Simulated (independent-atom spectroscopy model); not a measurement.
Model calculation of the specular X-ray reflectivity by Parratt recursion with Névot-Croce roughness and Henke factors; no beam divergence or background; θ is the grazing angle of incidence, not 2θ. Photon energy 8047.8 eV (λ = 1.5406 Å).

Problem. A film of NiO lies on InP (density 4.81 g/cm³, roughness 0.35 nm). What thickness, density and surface roughness give this curve?

(θ (°), log₁₀ R): (0.100, 0.00), (0.150, -0.01), (0.200, -0.01), (0.250, -0.02), (0.300, -0.05), (0.350, -0.33), (0.400, -1.22), (0.450, -1.60), (0.500, -1.57), (0.550, -1.88), (0.600, -2.45), (0.650, -2.64), (0.700, -2.50), (0.750, -2.60), (0.800, -2.96), (0.850, -3.51), (0.900, -3.47), (0.950, -3.29), (1.000, -3.38), (1.050, -3.76), (1.100, -4.44), (1.150, -4.30), (1.200, -4.01), (1.250, -4.05), (1.300, -4.41), (1.350, -5.33), (1.400, -5.23), (1.450, -4.71), (1.500, -4.67), (1.550, -4.96), (1.600, -5.81), (1.650, -6.22), (1.700, -5.38), (1.750, -5.25), (1.800, -5.44), (1.850, -5.98), (1.900, -6.48), (1.950, -5.96), (2.000, -5.78), (2.050, -5.88)

Solution. The curve was made with thickness 16.5 nm, density 6.08 g/cm³ and roughness 0.86 nm. In a fit the fringe spacing fixes the thickness, the fringe contrast, and the critical angle where the film's is the higher one, the density, and the decay at high angle the roughness. Three successive clear minima on this grid, from 1.35° to 1.9°, give λ/(2Δsin θ) ≈ 16 nm without a refraction correction.
